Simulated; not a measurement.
**Energy ranking of Sc2SiS structures**

Computed with DFT PBE, scalar-relativistic, plane waves, PAW. Settings: cutoff 420 eV, Γ-centred meshes spaced at most about 0.3 Å⁻¹, and about 0.25 Å⁻¹ or finer for metals (2π included), Gaussian smearing. Spin is collinear in cells that carry moments; the others ran without spin or lost their moments.

The zero of energy is the elements' standard structures at the same level; no fitted shifts are applied.

All energies are static (0 K, no zero-point motion). Only the structures computed here compete, so a lower one can exist. Kohn–Sham gaps at this level usually fall short of measured ones. The reference form of S is held partly by dispersion forces, which this level lacks. The magnetic state reached may not be the lowest.

Invented guesses were relaxed alike, and ends that match in structure, energy and magnetic state were merged. ΔE counts from the first row. Coordination counts S or Si atoms around Sc (for each partner element, those within 1.25 times its shortest distance or 1.15 times the sum of covalent radii, where it is the nearest in units of that sum or under 1.3; a plus sign parts groups by distance over the sum of covalent radii). The ends were matched against large subsets of the Crystallography Open Database and the Materials Project, so a missing match doesn't prove that a structure is unreported.

| # | reached from | type and space group | atoms | Å³/atom | coordination | ΔE (meV/atom) | gap on mesh (eV) | moments | in databases |
| --- | --- | --- | --- | --- | --- | --- | --- | --- | --- |
| 1 | GdSnPt2 type (P6_3/mmc) | P6_3/mmc (No. 194) | 8 | 19.3 | Sc 6 | 0 | 0.00 | none | no match |
| 2 | Ho2InAg type (P4/mmm) | P4/mmm (No. 123) | 4 | 17.5 | Sc 8 | 242 | 0.00 | none | no match |
| 3 | TaPbS2 type (P6_3/mmc) | P6_3/mmc (No. 194) | 8 | 27.4 | Sc 1+3 | 630 | 0.23 | none | no match |
| 4 | random cell | P4/mmm (No. 123) | 4 | 22.2 | Sc 4 | 762 | 0.00 | none | no match |
| 5 | random cell | P6_3/mmc (No. 194) | 8 | 20.1 | Sc 6 | 907 | 0.00 | none | no match |
| 6 | random cell | P4/mmm (No. 123) | 4 | 23.3 | Sc 1+4 | 1366 | 0.00 | parallel, 0.3 μB | no match |
| 7 | random cell | P6/mmm (No. 191) | 4 | 22.3 | Sc 3+6 | 1535 | 0.00 | none | no match |

The lowest: Space group P6_3/mmc (No. 194), hexagonal, a = 3.698 Å, c = 13.060 Å. Around Sc lie 3 S at 2.64 Å and 3 Si at 2.73 Å; Si is surrounded by 6 Sc at 2.73 Å; S is surrounded by 6 Sc at 2.64 Å. Its energy over the elements is −1.22 eV/atom. A negative formation energy is needed for stability but isn't enough: competing phases decide. An observed structure of this formula, if there is one, may be missing.

```yaml
crystal:
  lattice:
    - [3.69841, 0.00000, 0.00000]
    - [-1.84920, 3.20291, 0.00000]
    - [0.00000, 0.00000, 13.05950]
  atoms:
    - { symbol: Sc, position: [0.33333, 0.66667, 0.61915] }
    - { symbol: Sc, position: [0.66667, 0.33333, 0.11915] }
    - { symbol: Sc, position: [0.33333, 0.66667, 0.88085] }
    - { symbol: Sc, position: [0.66667, 0.33333, 0.38085] }
    - { symbol: Si, position: [0.33333, 0.66667, 0.25000] }
    - { symbol: Si, position: [0.66667, 0.33333, 0.75000] }
    - { symbol: S, position: [0.00000, 0.00000, 0.00000] }
    - { symbol: S, position: [0.00000, 0.00000, 0.50000] }
```

The second: Space group P4/mmm (No. 123), tetragonal, a = 3.149 Å, c = 7.072 Å. Around Sc lie 4 S at 2.79 Å, 4 Si at 2.90 Å, 4 Sc at 3.15 Å and 1 Sc at 3.35 Å; Si is surrounded by 8 Sc at 2.90 Å, 4 Si at 3.15 Å and 2 S at 3.54 Å; S has 8 Sc at 2.79 Å, 4 S at 3.15 Å and 2 Si at 3.54 Å. Counting S or Si atoms around Sc, the first has Sc 6 and the second has Sc 8. Cells relaxed within their symmetry can be saddle points. Some types were kept out of the candidates beforehand, so the set may lack a known form.
